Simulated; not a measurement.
Formation energies at 0 K from r²SCAN in a plane-wave PAW code, against the elements in the same set-up, with no fitted corrections:

```csv
phase,ΔH_f (eV/atom)
"La2Bi, I4/mmm (La on 4c, La on 4e, Bi on 4e)",-0.908
"LaBi3, Cu3Au type",-0.603
"LaBi, rock salt",-1.311
```

### Question
Is LaBi, rock salt stable against these phases and the elements?

### Answer
The lowest competing mixture is 0.60 La2Bi + 0.40 LaBi3 (fractions of atoms) at -0.786 eV/atom, so it lies 525 meV/atom below it and is stable within this set. The full set behind this holds at least three quarters of the ordered compounds of these elements in the selection from the Crystallography Open Database that was checked; others could change the result.

Standing as an ambient phase not checked: LaBi, rock salt; La2Bi, I4/mmm (La on 4c, La on 4e, Bi on 4e); LaBi3, Cu3Au type. All cells were relaxed under the symmetry of their starts (and spin orders); stability against distortions was not tested throughout. Scalar-relativistic: spin–orbit coupling is off unless named, which matters more the heavier the elements.

Potentials: the later of the program's two PAW sets.

Formation energies count from the lowest solids of the elements computed at the same level, not from gases.
